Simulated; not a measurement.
Input:

Input:
```yaml
crystal:
  lattice:
    - [3.569116141, 0.0, 0.0]
    - [0.0, 3.569116141, 0.0]
    - [0.0, 0.0, 5.9779391667]
  atoms:
    - { symbol: Tl, position: [0.0, 0.5, 0.7351276467] }
    - { symbol: Tl, position: [0.5, 0.0, 0.2648723533] }
    - { symbol: F, position: [0.5, 0.0, 0.8630132944] }
    - { symbol: F, position: [0.0, 0.5, 0.1369867056] }
kpoints:
  mp_grid: { grid: [8, 8, 5] }
  band_path:
    path:
      - [[0.0, 0.0, 0.0], [0.0, 0.5, 0.0], [0.5, 0.5, 0.0], [0.0, 0.0, 0.0], [0.0, 0.0, 0.5], [0.0, 0.5, 0.5], [0.5, 0.5, 0.5], [0.0, 0.0, 0.5]]  # Γ-X-M-Γ-Z-R-A-Z
      - [[0.0, 0.5, 0.0], [0.0, 0.5, 0.5]]  # X-R
      - [[0.5, 0.5, 0.0], [0.5, 0.5, 0.5]]  # M-A
      - [VBM, CBM]
    npoints: 12
basis: { xc_grid: 2 }
hamiltonian:
  xc: lda
  pseudopotentials: { kind: paw }
scf:
  n_extra_bands: 8
  convergence: { dr2_threshold: 0.0000000001 }
  occupations: { method: fixed }
checkpoint: { write: static.run }
output:
  forces: true
  stress: true
  eigenvalues: true
  cutoff_correction: 700 eV
  dos:
    e_range: [-15.0, 12.0]
    de: 0.05
    nscf_kmesh: { grid: [12, 12, 7] }
    projected: { site_lists: { cell: [F, Tl] } }
```

Output (shortened):

```
Pseudopotential: Tl, paw, valence charge 13
Pseudopotential: F, paw, valence charge 7
Functional definition: SPW92
Crystal: 4 atoms, lattice volume = 76.151 Å³
Basis set: ecut = 420 eV, 1495 PW (Γ), exchange–correlation on 48×48×80 points (8 copies of the dense FFT grid, shifted against one another)
Bands: 28, of which v1, the nominal top of the filled ones, is band 20 counted from 1 (19 counted from 0)
Symmetry: 16 space group operations
Space group: P4/nmm (ITA 129), of the structure as read, at distance tolerance 4.2e-5 Å
k-points: 45 of 320
SCF iter   1: F=—  HF=-23881.710705 eV  |F-HF|=—  |Δ(HF+E_count)|=         —  Δρ=1.80e-2  dr2=1.92e-1  ethr=1.77e-3  ⟨swp⟩=4.3  Hψ=4381  notcnv=0  defer=261
preconditioner: auto → none
SCF iter   2: F=—  HF=-23881.690137 eV  |F-HF|=—  |Δ(HF+E_count)|=   2.06e-2  Δρ=1.48e-2  dr2=1.21e-1  ethr=4.81e-4  ⟨swp⟩=2.0  Hψ=2616  notcnv=0  defer=263
SCF iter   3: F=—  HF=-23881.660508 eV  |F-HF|=—  |Δ(HF+E_count)|=   2.96e-2  Δρ=1.63e-3  dr2=2.08e-3  ethr=3.02e-4  ⟨swp⟩=2.1  Hψ=1946  notcnv=0  defer=268
SCF iter   4: F=—  HF=-23881.659985 eV  |F-HF|=—  |Δ(HF+E_count)|=   5.23e-4  Δρ=7.23e-4  dr2=1.83e-4  ethr=5.20e-6  ⟨swp⟩=2.8  Hψ=2344  notcnv=0  defer=268
SCF iter   5: F=—  HF=-23881.659927 eV  |F-HF|=—  |Δ(HF+E_count)|=   5.80e-5  Δρ=2.47e-4  dr2=1.89e-5  ethr=4.57e-7  ⟨swp⟩=2.0  Hψ=1972  notcnv=0  defer=111
SCF iter   6: F=—  HF=-23881.659921 eV  |F-HF|=—  |Δ(HF+E_count)|=   6.12e-6  Δρ=1.70e-5  dr2=1.01e-7  ethr=4.73e-8  ⟨swp⟩=2.0  Hψ=2064  notcnv=0  defer=96
SCF iter   7: F=—  HF=-23881.659926 eV  |F-HF|=—  |Δ(HF+E_count)|=   4.43e-6  Δρ=3.08e-6  dr2=1.57e-8  ethr=2.52e-10  ⟨swp⟩=2.0  Hψ=2004  notcnv=0  defer=96
SCF iter   8: F=-23881.659926 eV  HF=-23881.659926 eV  |F-HF|=1.46e-11  |Δ(HF+E_count)|=   3.53e-9  Δρ=3.29e-7  dr2=3.26e-11  ethr=1.00e-12  ⟨swp⟩=9.1  Hψ=7852  notcnv=0
SCF 1 converged in 8 iterations: F = -23881.659926 eV  dr2 = 3.26e-11
NSCF: frozen V_eff on 40 k-points
NSCF: frozen V_eff on 40 k-points
NSCF: frozen V_eff on 40 k-points
NSCF: frozen V_eff on 40 k-points
NSCF: frozen V_eff on 11 k-points
NSCF: frozen V_eff on 1 k-points
NSCF: frozen V_eff on 22 k-points
NSCF: frozen V_eff on 21 k-points
NSCF: frozen V_eff on 28 k-points
NSCF: frozen V_eff on 13 k-points
NSCF: frozen V_eff on 26 k-points
NSCF: frozen V_eff on 5 k-points
NSCF: frozen V_eff on 17 k-points
NSCF: frozen V_eff on 3 k-points
NSCF: frozen V_eff on 124 k-points
NSCF: frozen V_eff on 112 k-points
SCF converged after 8 iterations
Free energy (F): -23881.659926 eV
Harris-Foulkes:  -23881.659926 eV  (|F-HF|=1.46e-11)
Internal energy: -23881.659926 eV  (E = F + TS)
E sigma→0 (E₀):  -23881.659926 eV
Estimated correction to a cutoff of 700 eV: -0.019084 eV
Fermi energy:    6.279729 eV
--- Per-component energies (eV) ---
  E_band       = -57.216019
  E_kinetic    = 1075.386505
  E_local      = -2977.096201  (includes V_loc(G=0)·N_el)
  E_nonlocal   = 795.872677
  E_hartree    = 1108.323688
  E_xc         = -614.266033
  E_vxc        = -488.310193  (∫ρ·V_xc dr)
  E_paw        = -20108.527602  (= ΣΔE_a)
  E_vpaw       = -679.720276  (= ΣTr[D̂ρ^β])
  E_aug_tail   = 0.004054  (compensation charges beyond the density's cutoff)
  E_ewald      = -3161.300394
  E_core_change = -0.056618  (= ΣΔE_core)
  E_smearing   =  0.000000  (= −TS)
  E_closure    =  0.000000  (closes the sum)
  Σ components = -23881.659926   (vs F -23881.659926, Δ=0.00e0)
  [band-id]    e_kinetic+e_local+e_nonlocal+2·e_hartree+e_vxc+e_vpaw+e_augmentation_tail = -57.216060   (vs E_band -57.216019, Δ=-4.05e-5)
--- Forces (eV/Å), atoms counted from 1 ---
  atom   1  Tl     0.00000000     0.00000000    -0.00053898
  atom   2  Tl     0.00000000     0.00000000     0.00053898
  atom   3  F      0.00000000     0.00000000    -0.00019372
  atom   4  F      0.00000000     0.00000000     0.00019372
  max |Σ_I F_I| component: 8.67e-19 eV/Å
--- Stress (GPa, compression-positive) ---
       -0.003199       0.000000       0.000000
        0.000000      -0.003199       0.000000
        0.000000       0.000000      -0.005018
  P = ⅓ Tr σ = -0.0038 GPa (-0.038 kbar)
--- Band table (eV; the first three rows and the last of 45) ---
  k-point 0: bands = ["-14.8747", "-14.5178", "-3.0219", "-2.9202", "-2.8872", "-2.7286", "-2.7286", "-2.6131", "-2.5482", "-2.4911", "-2.4672", "-2.4672", "1.0717", "1.5076", "2.9683", "3.1525", "3.1525", "3.7860", "3.7860", "6.0664", "9.9330", "14.8614", …
  k-point 1: bands = ["-14.8726", "-14.5180", "-3.0137", "-2.9377", "-2.9286", "-2.7056", "-2.7056", "-2.5876", "-2.5438", "-2.4956", "-2.4943", "-2.4943", "0.5426", "2.2380", "3.0458", "3.1728", "3.1728", "3.7783", "3.7783", "5.7885", "10.1864", "14.7807", …
  k-point 2: bands = ["-14.8691", "-14.5185", "-3.0035", "-2.9949", "-2.9476", "-2.6436", "-2.6436", "-2.5640", "-2.5630", "-2.5630", "-2.5339", "-2.5055", "0.1856", "2.7070", "3.2066", "3.2066", "3.6137", "3.7641", "3.7641", "5.1133", "10.7414", "14.0152", …
  k-point 44: bands = ["-14.6074", "-14.6074", "-2.8375", "-2.8375", "-2.8344", "-2.8344", "-2.7033", "-2.7033", "-2.4379", "-2.4379", "-2.3896", "-2.3896", "2.3554", "2.3554", "2.8386", "2.8386", "3.2458", "3.2458", "5.7668", "5.7668", "9.9762", "9.9762", …
```

Cost: about 30 core-seconds (a rough figure) on shared cores.

The workflow started from a Materials Project entry (that database holds measured and hypothetical structures alike); the Crystallography Open Database files this formula in space group No. 129, but the cells were not matched. Its standing as an ambient phase is unchecked. The cell was relaxed with LDA under the symmetry of its start; its stability against distortions is not shown here. A layered crystal computed without a dispersion correction: the spacing of the layers and the soft elastic constants can depend on that. Scalar-relativistic: spin–orbit coupling is off unless named, which matters more the heavier the elements.

Potentials: the later of the program's two PAW sets.

The program is a plane-wave DFT code.
